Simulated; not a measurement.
Starting cell, PbTe (rock salt):

```
CELL_PARAMETERS angstrom
      0.00000     6.37986     6.37986
      3.18993     0.00000     3.18993
      3.18993     3.18993     0.00000
ATOMIC_POSITIONS crystal
  Te 0.25000 0.50000 0.50000
  Te 0.75000 0.50000 0.50000
  Pb 0.00000 0.00000 0.00000
  Pb 0.50000 0.00000 0.00000
```

The atoms are displaced by Q × the pattern below (from a DFPT mode at L = (0.5, 0.0, 0.0), largest move 1; Q in Å), at fixed cell. (q is in reciprocal vectors of the primitive cell; the cell shown is doubled to hold the pattern.)

```json
[
 {"atom": "Te1", "x": "-0.577", "y": "0.577", "z": "0.577"},
 {"atom": "Te2", "x": "0.577", "y": "-0.577", "z": "-0.577"}
]
```

Atoms not listed stay in place.

These are LDA (plane waves to 420 eV, PAW, scalar-relativistic) values and carry that method's errors. k mesh 9×9×9 (Γ-centred), Fermi-Dirac smearing 0.05 eV. PbTe was relaxed with its symmetry unable to fall. Spin-orbit coupling is left out, though Pb and Te are heavy. The relaxation of PbTe began in Pnma and ended in this group.

At one point of the scan the forces (eV/Å) are:

```csv
atom,Fx,Fy,Fz
Te1,0.194,-0.194,-0.194
Te2,-0.194,0.194,0.194
Pb3,0.000,0.000,0.000
Pb4,0.000,0.000,0.000
```

### Question
Which point is it?
A) Q = 0.180 Å
B) Q = 0.120 Å
C) Q = 0.090 Å
D) Q = 0.060 Å

### Answer
D, Q = 0.060 Å

(For displaced atoms, the force is minus the slope of the energy, and its curvature is a force constant, which sets phonon frequencies.)
